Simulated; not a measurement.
Input:

Input:
```yaml
crystal:
  lattice:
    - [1.2278893093, 0.7089222232, 3.5470829927]
    - [-1.2278893093, 0.7089222232, 3.5470829927]
    - [0.0, -1.4178444465, 3.5470829927]
  atoms:
    - { symbol: C, position: [0.3333341595, 0.3333341595, 0.3333341595] }
    - { symbol: C, position: [0.6666658405, 0.6666658405, 0.6666658405] }
kpoints:
  mp_grid: { grid: [19, 19, 19] }
  band_path:
    path:
      - [[0.0, 0.0, 0.0], [0.5, 0.5, 0.5], [0.8067038204, 0.1932961796, 0.5]]  # Γ-T-H_2
      - [[0.5, -0.1932961796, 0.1932961796], [0.5, 0.0, 0.0], [0.0, 0.0, 0.0], [0.3466480898, -0.3466480898, 0.0]]  # H_0-L-Γ-S_0
      - [[0.6533519102, 0.0, 0.3466480898], [0.5, 0.0, 0.5], [0.0, 0.0, 0.0]]  # S_2-F-Γ
    npoints: 16
hamiltonian:
  xc: r2scan
  pseudopotentials: { kind: paw }
scf:
  n_extra_bands: 8
  convergence: { dr2_threshold: 0.0000000001 }
  occupations: { method: gaussian, width: 0.05 }
checkpoint: { write: metal.run }
output:
  forces: true
  stress: true
  eigenvalues: true
  cutoff_correction: 700 eV
  dos:
    e_range: [-15.0, 12.0]
    de: 0.05
    nscf_kmesh: { grid: [29, 29, 29] }
    projected: { site_lists: { cell: [C] } }
```

Output (shortened):

```
basis.fft_grid_basis auto: the FFT boxes are laid along the combinations [[1, 0, -1], [0, 1, -1], [0, 0, 1]] of the cell's own vectors, 2.456, 2.456 and 3.820 …
Pseudopotential: C, paw, valence charge 4
Functional definition: r2SCAN
Crystal: 2 atoms, lattice volume = 18.526 Å³
Basis set: ecut = 500 eV, 481 PW (Γ), FFT grids on a1−a3, a2−a3, a3, exchange–correlation on 72×72×120 points (64 copies of the dense FFT grid, shifted against one another)
Bands: 12, of which v1, the nominal top of the filled ones, is band 4 counted from 1 (3 counted from 0)
Symmetry: 12 space group operations
Space group: R-3m (ITA 166), of the structure as read, at distance tolerance 2.6e-5 Å
k-points: 670 of 6859
SCF iter   1: F=—  HF=-503.298924 eV  |F-HF|=—  |Δ(HF+E_count)|=         —  Δρ=7.32e-3  dr2=2.74e-3  dr2_τ=4.12e-1  ethr=1.77e-3  ⟨swp⟩=6.0  Hψ=46670  notcnv=0  defer=763
preconditioner: auto → none
SCF iter   2: F=—  HF=-503.337092 eV  |F-HF|=—  |Δ(HF+E_count)|=   3.82e-2  Δρ=4.71e-3  dr2=1.18e-3  dr2_τ=6.34e-5  ethr=3.43e-5  ⟨swp⟩=2.0  Hψ=19452  notcnv=0  defer=1988
SCF iter   3: F=—  HF=-503.337224 eV  |F-HF|=—  |Δ(HF+E_count)|=   1.32e-4  Δρ=2.20e-3  dr2=3.42e-4  dr2_τ=2.49e-5  ethr=1.47e-5  ⟨swp⟩=2.9  Hψ=9705  notcnv=0  defer=1988
SCF iter   4: F=—  HF=-503.337200 eV  |F-HF|=—  |Δ(HF+E_count)|=   2.45e-5  Δρ=9.27e-4  dr2=5.96e-5  dr2_τ=1.78e-6  ethr=4.27e-6  ⟨swp⟩=1.0  Hψ=6052  notcnv=0  defer=1988
SCF iter   5: F=—  HF=-503.337196 eV  |F-HF|=—  |Δ(HF+E_count)|=   3.27e-6  Δρ=1.92e-4  dr2=2.62e-6  dr2_τ=8.36e-8  ethr=7.45e-7  ⟨swp⟩=1.2  Hψ=6478  notcnv=0  defer=1988
SCF iter   6: F=—  HF=-503.337197 eV  |F-HF|=—  |Δ(HF+E_count)|=   1.47e-7  Δρ=3.06e-5  dr2=6.27e-8  dr2_τ=2.88e-9  ethr=3.27e-8  ⟨swp⟩=2.0  Hψ=8462  notcnv=0  defer=1988
SCF iter   7: F=—  HF=-503.337197 eV  |F-HF|=—  |Δ(HF+E_count)|=   1.34e-7  Δρ=5.21e-6  dr2=1.94e-9  dr2_τ=1.54e-10  ethr=7.84e-10  ⟨swp⟩=1.9  Hψ=7905  notcnv=0  defer=1988
SCF iter   8: F=-503.337197 eV  HF=-503.337197 eV  |F-HF|=1.36e-12  |Δ(HF+E_count)|=  7.25e-11  Δρ=7.55e-7  dr2=3.94e-11  dr2_τ=3.47e-12  ethr=1.25e-12  ⟨swp⟩=7.4  Hψ=39613  notcnv=0
SCF 1 converged in 8 iterations: F = -503.337197 eV  dr2 = 3.94e-11
NSCF: frozen V_eff on 115 k-points
NSCF: frozen V_eff on 2255 k-points
SCF converged after 8 iterations
Free energy (F): -503.337197 eV
Harris-Foulkes:  -503.337197 eV  (|F-HF|=1.36e-12)
Internal energy: -503.337197 eV  (E = F + TS)
E sigma→0 (E₀):  -503.337197 eV
Estimated correction to a cutoff of 700 eV: -0.004824 eV
Fermi energy:    6.471226 eV
--- Per-component energies (eV) ---
  E_band       = -26.781465
  E_kinetic    = 181.735553
  E_local      = -335.496388  (includes V_loc(G=0)·N_el)
  E_nonlocal   = 53.901538
  E_hartree    = 105.032277
  E_xc         = -94.428304
  E_vxc        = -130.809032  (∫ρ·V_xc dr)
  E_paw        = -201.758323  (= ΣΔE_a)
  E_vpaw       = -13.508110  (= ΣTr[D̂ρ^β])
  E_aug_tail   = 0.000011  (compensation charges beyond the density's cutoff)
  E_vtau       = 7.330465  (kinetic-family band-sum trace: ∫τ·v_τ [+ j·A + Jᵃ·Aᵃ] dr)
  E_ewald      = -212.274013
  E_core_change = -0.049547  (= ΣΔE_core)
  E_smearing   =  0.000000  (= −TS)
  E_closure    =  0.000000  (closes the sum)
  Σ components = -503.337197   (vs F -503.337197, Δ=0.00e0)
  [band-id]    e_kinetic+e_local+e_nonlocal+2·e_hartree+e_vxc+e_vpaw+e_augmentation_tail+e_vtau = -26.781409   (vs E_band -26.781465, Δ=5.53e-5)
--- Forces (eV/Å), atoms counted from 1 ---
  atom   1  C      0.00000000     0.00000000     0.00092052
  atom   2  C      0.00000000     0.00000000    -0.00092052
  max |Σ_I F_I| component: 0.00e0 eV/Å
--- Stress (GPa, compression-positive) ---
        0.031850       0.000000       0.000000
        0.000000       0.031850       0.000000
        0.000000       0.000000      -0.051199
  P = ⅓ Tr σ = 0.0042 GPa (0.042 kbar)
--- Band table (eV; the first three rows and the last of 670) ---
  k-point 0: bands = ["-14.5214", "-0.9089", "3.1911", "3.1911", "10.3698", "15.2066", "15.2066", "18.8656", "19.7106", "30.4186", "31.3436", "35.1683"]
  k-point 1: bands = ["-14.4509", "-0.8333", "2.9021", "3.0410", "10.4677", "15.2524", "15.5089", "18.6017", "19.8404", "30.6473", "31.1019", "34.3847"]
  k-point 2: bands = ["-14.2397", "-0.6072", "2.1031", "2.6377", "10.7613", "15.3179", "16.3653", "17.8559", "20.2542", "30.2120", "31.2881", "33.0404"]
  k-point 669: bands = ["-14.2628", "-2.3313", "2.8903", "3.0299", "15.2097", "15.4763", "16.2131", "18.7624", "19.6985", "22.9387", "30.2790", "35.7300"]
```

Cost: very roughly 40 core-seconds on shared cores.

The first step of the workflow began from a Materials Project structure, measured or hypothetical; the Crystallography Open Database files this formula in space group No. 166, but the cells were not matched. It is not the phase usual at ambient conditions (space group No. 194, 227). The cell was relaxed with r²SCAN under the symmetry of its start; its stability against distortions is not shown here. A crystal of weakly bound layers computed without a dispersion correction: the cell and the soft elastic constants depend strongly on that.

Potentials: the later of the program's two PAW sets.

The program is a plane-wave DFT code.
